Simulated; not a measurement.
# Is this RbMg3Zn stable against decomposition?

Level of theory: DFT PBE, scalar-relativistic, plane waves, PAW. All cells share a 420 eV cutoff and Γ-centred k meshes spaced at most about 0.3 Å⁻¹ (about 0.25 or finer for metals, 2π included). No spin polarisation.

Formation energies are uncorrected and refer to the elements' standard structures at the same level.

Temperature and zero-point effects are left out.

The competitors are the elements and 8 reference phases of this chemical system (from databases or known types: Mg2Zn, Mg2Zn11, Mg3Zn, Mg5Zn, MgZn, MgZn2, MgZn3, RbZn13), relaxed at the same level; some compounds that the Crystallography Open Database lists (Mg21Zn25, Mg4Zn7) aren't among them, so the margin is a lower bound.

The candidate was reached from: KPdF3 type (Pm-3m).

```
Rb Mg Zn
1.0
     5.32708    0.00000    0.00000
     0.00000    5.32708    0.00000
     0.00000    0.00000    5.32708
Rb Mg Zn
1 3 1
Direct
  0.50000 0.50000 0.50000
  0.00000 0.50000 0.00000
  0.00000 0.00000 0.50000
  0.50000 0.00000 0.00000
  0.00000 0.00000 0.00000
```

**Question.** Where does it stand against these competitors?

**Answer.** Not stable. Its formation energy is 0.165 eV/atom. The lowest competing mixture at this composition is this:

```json
{"phase": "Rb", "space group": "-", "source": "element", "share of atoms": "0.2000", "ΔE_f (eV/atom)": "-0.0019"}
{"phase": "Mg", "space group": "-", "source": "element", "share of atoms": "0.5000", "ΔE_f (eV/atom)": "-0.0019"}
{"phase": "MgZn2", "space group": "P6_3/mmc (No. 194)", "source": "Materials Project", "share of atoms": "0.3000", "ΔE_f (eV/atom)": "-0.142"}
```

The lowest database cells of Rb (-0.0019) and Mg (-0.0019) lie slightly below the reference, hence the non-zero entries.

The mixture lies at -0.044 eV/atom, and the candidate lies at least 0.21 eV/atom above it. The candidate matches no cell in the subsets of the Crystallography Open Database and the Materials Project at hand. The margin is far too high for a likely synthesis. It has the antiperovskite type.
